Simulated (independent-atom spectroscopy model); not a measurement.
X-ray reflectivity of Co / Si

Model calculation of the specular X-ray reflectivity by Parratt recursion with Névot-Croce roughness and Henke factors; no beam divergence or background; θ is the grazing angle of incidence, not 2θ. Photon energy 6930.3 eV; layers from the top.

| layer | density (g/cm³) | thickness (nm) | roughness of its top (nm) |
| --- | --- | --- | --- |
| Co | 8.26 | 2.19 | 0.4 |
| Si | 2.33 | substrate | 0.33 |

(θ (°), log₁₀ R): (0.100, -0.01), (0.150, -0.01), (0.200, -0.02), (0.250, -0.06), (0.300, -0.55), (0.350, -0.80), (0.400, -0.99), (0.450, -1.14), (0.500, -1.27), (0.550, -1.38), (0.600, -1.49), (0.650, -1.59), (0.700, -1.68), (0.750, -1.78), (0.800, -1.86), (0.850, -1.95), (0.900, -2.03), (0.950, -2.12), (1.000, -2.20), (1.050, -2.28), (1.100, -2.37), (1.150, -2.45), (1.200, -2.54), (1.250, -2.62), (1.300, -2.71), (1.350, -2.80), (1.400, -2.89), (1.450, -2.98), (1.500, -3.07), (1.550, -3.17), (1.600, -3.27), (1.650, -3.38), (1.700, -3.49), (1.750, -3.60), (1.800, -3.72), (1.850, -3.85), (1.900, -3.98), (1.950, -4.12), (2.000, -4.28), (2.050, -4.45), (2.100, -4.63), (2.150, -4.84), (2.200, -5.08), (2.250, -5.37), (2.300, -5.70), (2.350, -6.05), (2.400, -6.20), (2.450, -6.01), (2.500, -5.78), (2.550, -5.59)

The reflectivity stays below one half from 0.3° on. Away from its ends the grid shows 1 minimum deeper than 0.02 in log₁₀ R, and log₁₀ R is -5.6 at 2.55°.
